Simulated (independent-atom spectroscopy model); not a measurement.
Calculated: specular X-ray reflectivity by Parratt recursion with Névot-Croce roughness and Henke factors; no beam divergence or background; θ is the grazing angle of incidence, not 2θ. Photon energy 17479.3 eV (λ = 0.7093 Å).

Task: A film of Cu lies on SrTiO₃ (density 5.12 g/cm³, roughness 0.99 nm). What thickness, density and surface roughness give this curve?

```
θ (°)  log₁₀ R
 0.06    -0.01
 0.07    -0.02
 0.08    -0.02
 0.09    -0.02
  0.1    -0.03
 0.11    -0.03
 0.12    -0.04
 0.13    -0.04
 0.14    -0.05
 0.15    -0.06
 0.16    -0.08
 0.17    -0.12
 0.18    -0.27
 0.19    -0.83
  0.2    -0.74
 0.21    -0.96
 0.22    -1.48
 0.23    -1.37
 0.24    -1.28
 0.25    -1.46
 0.26    -1.87
 0.27    -2.01
 0.28    -1.81
 0.29    -1.77
  0.3    -1.95
 0.31    -2.29
 0.32    -2.47
 0.33    -2.30
 0.34    -2.20
 0.35    -2.28
 0.36    -2.52
 0.37    -2.81
 0.38    -2.81
 0.39    -2.65
  0.4    -2.61
 0.41    -2.72
 0.42    -2.95
 0.43    -3.18
 0.44    -3.15
 0.45    -3.02
 0.46    -2.99
 0.47    -3.09
 0.48    -3.30
 0.49    -3.50
  0.5    -3.50
 0.51    -3.39
 0.52    -3.36
 0.53    -3.44
 0.54    -3.62
 0.55    -3.80
```

Result: The curve was made with thickness 31 nm, density 7.73 g/cm³ and roughness 0.68 nm. In a fit the fringe spacing fixes the thickness, the fringe contrast, and the critical angle where the film's is the higher one, the density, and the decay at high angle the roughness. Three successive clear minima on this grid, from 0.38° to 0.49°, give λ/(2Δsin θ) ≈ 37 nm without a refraction correction.
